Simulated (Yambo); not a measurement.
A free-standing MoSe2 monolayer (symmetry P-6m2, slab cell 16.3 Å high); a = b = 3.268 Å, c = 16.300 Å, α = β = 90.00°, γ = 120.00°. With the G0W0 scissor the direct gap on the mesh is 2.24 eV.

Question: Can the lowest exciton of this BSE run be trusted, and with what binding energy? (Yambo, PBEsol bands; 18×18×1 mesh, 6 valence and 6 conduction bands, static screening with 104 bands and a 3 Ry block, scissor 0.77 eV, Tamm-Dancoff, stochastic integration of W near q = 0.)

Answer: No. The lowest state covers only about 6 of the 324 k points, and no second mesh confirms it, so this run can't vouch for its energy or binding. The scissor comes from a G0W0 run whose convergence isn't established. 

The standard potential for Se keeps a d shell in the valence without the s and p states of that shell. In tests on such compounds this moved G0W0 gaps by up to about 0.9 eV, so absolute quasiparticle energies here are unreliable; differences between settings are what counts.

Spin-orbit coupling is included.

Geometry relaxed with PBEsol.
